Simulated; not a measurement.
Input file for the program:

Input:
```yaml
crystal:
  lattice:
    - [2.9069829711, 0.0, 0.0]
    - [0.0, 3.9765450157, 0.0]
    - [-1.3517525174, 0.0, 4.6786952617]
  atoms:
    - { symbol: Ti, position: [0.6359569021, 0.75, 0.7843642308] }
    - { symbol: Ti, position: [0.3640430979, 0.25, 0.2156357692] }
    - { symbol: Ni, position: [0.9193290628, 0.75, 0.3295429689] }
    - { symbol: Ni, position: [0.0806709372, 0.25, 0.6704570311] }
kpoints:
  mp_grid: { grid: [15, 10, 9] }
hamiltonian:
  xc: r2scan
  pseudopotentials: { kind: paw }
scf:
  occupations: { method: gaussian, width: 0.1 }
relax:
  f_tol: 0.01
  max_steps: 60
  cell: { stress_tol: 0.015 }
output: { eigenvalues: true }
```

Output (shortened):

```
Pseudopotential: Ti, paw, valence charge 12
Pseudopotential: Ni, paw, valence charge 18
Functional definition: r2SCAN
Crystal: 4 atoms, lattice volume = 54.085 Å³
Basis set: ecut = 500 eV, 1375 PW (Γ), exchange–correlation on 96×120×144 points (64 copies of the dense FFT grid, shifted against one another)
Bands: 36, of which v1, the nominal top of the filled ones, is band 30 counted from 1 (29 counted from 0)
Symmetry: 4 space group operations
Space group: P21/m (ITA 11), of the structure as read, at distance tolerance 3.8e-5 Å
k-points: 408 of 1350
SCF 1 converged in 10 iterations: F = -16700.957581 eV  dr2 = 5.36e-8
relax step   1: F+E_penalty+E_count = -16700.95758120 eV  Δ(F+E_penalty+E_count) = +0.000e0 eV  max|allowed force component| = 4.696e-3 eV/Å  Δτ_max = 0.0000 Å  P = -0.005 GPa  Ω = 54.085 Å³  (10 SCF iters, dr2 threshold 1.00e-7 eV, accepted)
Crystal: 4 atoms, lattice volume = 54.075 Å³
Basis set: ecut = 500 eV, 1379 PW (Γ), exchange–correlation on 96×120×144 points (64 copies of the dense FFT grid, shifted against one another)
SCF 2 converged in 6 iterations: F = -16700.957660 eV  dr2 = 1.83e-8
relax step   2: F+E_penalty+E_count = -16700.95766024 eV  Δ(F+E_penalty+E_count) = -7.904e-5 eV  max|allowed force component| = 3.135e-3 eV/Å  Δτ_max = 0.0014 Å  P = +0.005 GPa  Ω = 54.075 Å³  energy of the carried Pulay correction = +7.460e-6 eV  (6 SCF …
Crystal: 4 atoms, lattice volume = 54.079 Å³
SCF 3 converged in 7 iterations: F = -16700.957717 eV  dr2 = 8.03e-9
relax step   3: F+E_penalty+E_count = -16700.95771671 eV  Δ(F+E_penalty+E_count) = -5.647e-5 eV  max|allowed force component| = 6.845e-3 eV/Å  Δτ_max = 0.0031 Å  P = -0.012 GPa  Ω = 54.079 Å³  energy of the carried Pulay correction = +4.436e-6 eV  (7 SCF …
Crystal: 4 atoms, lattice volume = 54.073 Å³
SCF 4 converged in 8 iterations: F = -16700.957749 eV  dr2 = 1.33e-9
relax step   4: F+E_penalty+E_count = -16700.95774886 eV  Δ(F+E_penalty+E_count) = -3.215e-5 eV  max|allowed force component| = 7.738e-3 eV/Å  Δτ_max = 0.0026 Å  P = -0.010 GPa  Ω = 54.073 Å³  energy of the carried Pulay correction = +9.878e-6 eV  (8 SCF …
Crystal: 4 atoms, lattice volume = 54.066 Å³
Basis set: ecut = 500 eV, 1387 PW (Γ), exchange–correlation on 96×120×144 points (64 copies of the dense FFT grid, shifted against one another)
SCF 5 converged in 8 iterations: F = -16700.957819 eV  dr2 = 2.75e-9
relax step   5: F+E_penalty+E_count = -16700.95781853 eV  Δ(F+E_penalty+E_count) = -6.967e-5 eV  max|allowed force component| = 1.103e-3 eV/Å  Δτ_max = 0.0041 Å  P = +0.035 GPa  Ω = 54.066 Å³  energy of the carried Pulay correction = +1.471e-5 eV  (8 SCF …
Crystal: 4 atoms, lattice volume = 54.079 Å³
Basis set: ecut = 500 eV, 1391 PW (Γ), exchange–correlation on 96×120×144 points (64 copies of the dense FFT grid, shifted against one another)
SCF 6 converged in 7 iterations: F = -16700.957816 eV  dr2 = 3.42e-9
relax step   6: F+E_penalty+E_count = -16700.95781569 eV  Δ(F+E_penalty+E_count) = +2.842e-6 eV  max|allowed force component| = 9.111e-4 eV/Å  Δτ_max = 0.0017 Å  P = -0.005 GPa  Ω = 54.079 Å³  energy of the carried Pulay correction = +3.815e-6 eV  (7 SCF …
Crystal: 4 atoms, lattice volume = 54.072 Å³
Basis set: ecut = 500 eV, 1395 PW (Γ), exchange–correlation on 96×120×144 points (64 copies of the dense FFT grid, shifted against one another)
SCF 7 converged in 11 iterations: F = -16700.957822 eV  dr2 = 3.40e-13
relax step   7: F+E_penalty+E_count = -16700.95782216 eV  Δ(F+E_penalty+E_count) = -6.472e-6 eV  max|allowed force component| = 5.549e-4 eV/Å  Δτ_max = 0.0014 Å  P = +0.018 GPa  Ω = 54.072 Å³  energy of the carried Pulay correction = +9.607e-6 eV  (11 SCF iters, accepted)
Crystal: 4 atoms, lattice volume = 54.080 Å³
SCF 8 converged in 7 iterations: F = -16700.957816 eV  dr2 = 1.03e-9
relax step   8: F+E_penalty+E_count = -16700.95781594 eV  Δ(F+E_penalty+E_count) = +6.218e-6 eV  max|allowed force component| = 7.897e-4 eV/Å  Δτ_max = 0.0002 Å  P = -0.005 GPa  Ω = 54.080 Å³  energy of the carried Pulay correction = +2.935e-6 eV  (7 SCF …
Crystal: 4 atoms, lattice volume = 54.080 Å³
SCF 9 converged in 8 iterations: F = -16700.957826 eV  dr2 = 2.49e-13
relax step   9: F+E_penalty+E_count = -16700.95782584 eV  Δ(F+E_penalty+E_count) = -9.899e-6 eV  max|allowed force component| = 7.932e-4 eV/Å  Δτ_max = 0.0000 Å  P = -0.005 GPa  Ω = 54.080 Å³  stress off target by 1.16e-2 GPa  SCF on the basis re-selected at …
SCF converged after 8 iterations
Free energy (F): -16700.957826 eV
Harris-Foulkes:  -16700.957826 eV  (|F-HF|=3.64e-12)
Internal energy: -16700.949270 eV  (E = F + TS)
E sigma→0 (E₀):  -16700.953548 eV
Entropy (-TS):   -0.008555 eV (-2.139 meV/atom)
Fermi energy:    16.059492 eV
--- Per-component energies (eV) ---
  E_band       = -988.963477
  E_kinetic    = 1113.167944
  E_local      = -9502.125853  (includes V_loc(G=0)·N_el)
  E_nonlocal   = 1285.146075
  E_hartree    = 4027.104522
  E_xc         = -346.162297
  E_vxc        = -504.591762  (∫ρ·V_xc dr)
  E_paw        = -5395.979617  (= ΣΔE_a)
  E_vpaw       = -1471.318835  (= ΣTr[D̂ρ^β])
  E_aug_tail   = 0.000633  (compensation charges beyond the density's cutoff)
  E_vtau       = 36.549248  (kinetic-family band-sum trace: ∫τ·v_τ [+ j·A + Jᵃ·Aᵃ] dr)
  E_ewald      = -7880.993626
  E_core_change = -1.107051  (= ΣΔE_core)
  E_smearing   = -0.008555  (= −TS)
  E_closure    = 0.000000  (closes the sum)
  Σ components = -16700.957826   (vs F -16700.957826, Δ=0.00e0)
--- Forces (eV/Å), atoms counted from 1 ---
  atom   1  Ti    -0.00041548     0.00000000     0.00022137
  atom   2  Ti     0.00041548     0.00000000    -0.00022137
  atom   3  Ni     0.00004012     0.00000000    -0.00079315
  atom   4  Ni    -0.00004012     0.00000000     0.00079315
  max |Σ_I F_I| component: 1.08e-19 eV/Å
--- Stress (GPa, compression-positive) ---
       -0.006618       0.000000      -0.006614
        0.000000      -0.006567       0.000000
       -0.006613       0.000000      -0.002824
  P = ⅓ Tr σ = -0.0053 GPa (-0.053 kbar)
--- Band table (eV; the first three rows and the last of 408) ---
  k-point 0: bands = ["-91.2396", "-91.2311", "-50.2232", "-50.1698", "-50.1463", "-50.1148", "-50.0951", "-50.0864", "-43.3875", "-43.3506", "-18.6444", "-18.6082", "-18.5119", "-18.4354", "-18.4171", "-18.3838", "7.8764", "11.7447", "12.0209", "12.2249", …
  k-point 1: bands = ["-91.2396", "-91.2311", "-50.2232", "-50.1698", "-50.1463", "-50.1150", "-50.0951", "-50.0864", "-43.3865", "-43.3514", "-18.6416", "-18.6041", "-18.5148", "-18.4412", "-18.4179", "-18.3829", "7.9760", "11.7682", "11.9243", "12.2685", …
  k-point 2: bands = ["-91.2396", "-91.2311", "-50.2232", "-50.1699", "-50.1462", "-50.1154", "-50.0951", "-50.0864", "-43.3838", "-43.3534", "-18.6339", "-18.5920", "-18.5227", "-18.4575", "-18.4198", "-18.3807", "8.2664", "11.5080", "11.9383", "12.3018", …
  k-point 407: bands = ["-91.2340", "-91.2340", "-50.2033", "-50.2033", "-50.1203", "-50.1203", "-50.1118", "-50.1118", "-43.3261", "-43.3261", "-18.7736", "-18.7736", "-18.5445", "-18.5445", "-18.4756", "-18.4756", "11.7249", "11.7249", "12.3818", "12.3818", …
--- Relaxed structure (8 steps of the walk, 8 accepted, 1 SCFs on fresh bases) ---
  F+E_penalty+E_count = -16700.95782584 eV   max|allowed force component| = 7.932e-4 eV/Å   (the final SCF, on the basis selected at the relaxed cell)
  cell:  # Å, volume = 54.0800 Å³
    - [2.903396971711347, 2.595912223262008e-18, -0.023381898642738295]
    - [3.551022457039409e-18, 3.9750825676600505, -5.370163492510334e-19]
    - [-1.3877174321338352, -1.838942943050259e-18, 4.696979663996678]
  atoms:
    - { symbol: Ti, position: [0.6406306095643994, 0.75, 0.7844559123903151] }
    - { symbol: Ti, position: [0.35936939043560046, 0.25, 0.21554408760968458] }
    - { symbol: Ni, position: [0.9159470154115374, 0.75, 0.32953220504426045] }
    - { symbol: Ni, position: [0.08405298458846255, 0.25, 0.6704677949557396] }
```

Cost: about 16 core-minutes (a rough figure) on shared cores.

Space group P2_1/m. The workflow started from a Materials Project entry (that database holds measured and hypothetical structures alike); the Crystallography Open Database files this formula in space group No. 11, but the cells were not matched. Whether it is the stable phase at ambient conditions was not checked. Symmetry was held in the r²SCAN relaxation; its stability against distortions is not shown here. No spin polarisation was allowed.

Potentials: the later of the program's two PAW sets.

The program is a plane-wave DFT code.
